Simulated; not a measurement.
La$_{2}$O$_{3}$:
Space group P-3m1 (No. 164); a = b = 3.919 Å, c = 6.139 Å, α = β = 90.00°, γ = 120.00°

| atom | site | symmetry | x | y | z |
|---|---|---|---|---|---|
| La | 2d | 3m. | 0.3333 | 0.6667 | 0.2474 |
| O | 2d | 3m. | 0.6667 | 0.3333 | 0.3546 |
| O | 1a | -3m. | 0.0000 | 0.0000 | 0.0000 |

Relaxed at zero pressure with HSE06 in a plane-wave PAW code.

Question: The volume is lowered by 3 % and shape and atoms relax at that volume. What pressure results, and how do the axes share the change?

Answer: 3.8 GPa; a -0.6 %, b -0.6 %, c -1.9 %; the energy rises by 6 meV/atom.

Question: The gap sampled on the k-mesh is 5.29 eV before. And after?

Answer: 5.30 eV.

Question: Give the new structure.

Answer: 
Space group P-3m1 (No. 164); a = 3.897 Å, b = 3.897 Å, c = 6.023 Å, α = 90.00°, β = 90.00°, γ = 120.00°

| atom | site | symmetry | x | y | z |
|---|---|---|---|---|---|
| La | 2d | 3m. | 0.3333 | 0.6667 | 0.2451 |
| O | 2d | 3m. | 0.6667 | 0.3333 | 0.3533 |
| O | 1a | -3m. | 0.0000 | 0.0000 | 0.0000 |

The phase is kept; no other phase was compared at this pressure.

Symmetry was held in the HSE06 relaxation. Scalar-relativistic: spin–orbit coupling is off unless named, which matters more the heavier the elements.

Potentials: the earlier of the program's two PAW sets. The files were generated under PBE; for other functionals the program regenerates the frozen cores, and for LDA and PBEsol the local potential too.
